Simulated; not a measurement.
CdO (rock salt), energy over volume and axial ratio

CdO (rock salt)

```yaml
crystal:
  lattice:
    - [0.00000, 2.35411, 2.35411]
    - [2.35411, 0.00000, 2.35411]
    - [2.35411, 2.35411, 0.00000]
  atoms:
    - { symbol: O, position: [0.00000, 0.00000, 0.00000] }
    - { symbol: Cd, position: [0.50000, 0.50000, 0.50000] }
```

Grid over V/V₀ and (c/a)/(c/a)₀, subscript 0 meaning the relaxed cell; the conventional c axis lies along z; no internal relaxation.

Calculation: r2SCAN (plane waves to 500 eV, PAW, scalar-relativistic). k mesh 12×12×12 (Γ-centred), Fermi-Dirac smearing 0.05 eV. The energy includes the smearing's −TS. Compression counts positive. CdO was relaxed with its symmetry unable to fall. The PAW data are the program's earlier set. ΔE is measured from the relaxed starting cell.

ΔE (meV/atom), with V/V₀ across and (c/a)/(c/a)₀ down:

```csv
(c/a)/(c/a)₀ \ V/V₀,0.960,0.973,0.987,1.000,1.013,1.027,1.040
0.920,38.2,30.1,24.7,21.6,20.8,22.0,25.2
0.947,22.2,15.3,11.0,9.1,9.3,11.6,15.7
0.973,13.2,7.1,3.5,2.2,3.0,5.9,10.6
1.000,10.5,4.5,1.1,0.0,1.0,4.1,9.0
1.027,13.0,6.9,3.3,2.0,2.9,5.7,10.4
1.053,20.5,13.8,9.6,7.7,8.1,10.4,14.7
1.080,32.5,24.8,19.7,17.0,16.5,18.0,21.5
```

σzz (GPa), with V/V₀ across and (c/a)/(c/a)₀ down:

```csv
(c/a)/(c/a)₀ \ V/V₀,0.960,0.973,0.987,1.000,1.013,1.027,1.040
0.920,17.5,14.2,11.2,8.4,5.8,3.4,1.1
0.947,13.1,10.2,7.5,4.9,2.6,0.4,-1.6
0.973,9.5,6.9,4.4,2.2,0.1,-1.9,-3.7
1.000,6.7,4.3,2.1,0.0,-1.9,-3.7,-5.3
1.027,4.4,2.2,0.2,-1.7,-3.4,-5.0,-6.5
1.053,2.5,0.5,-1.3,-3.0,-4.5,-6.0,-7.3
1.080,1.0,-0.8,-2.4,-4.0,-5.4,-6.7,-7.9
```

What the scan shows:

- Shear modulus C′ = (C11 − C12)/2 (fit, atoms clamped): 54 GPa
- Lowest place on the grid: V/V₀ = 1.000, (c/a)/(c/a)₀ = 1.000 (0.0 meV/atom)
- Highest place on the grid: V/V₀ = 0.960, (c/a)/(c/a)₀ = 0.920 (38.2 meV/atom)

(Under strain, the slope of the energy per volume gives the stress and its curvature an elastic modulus.)
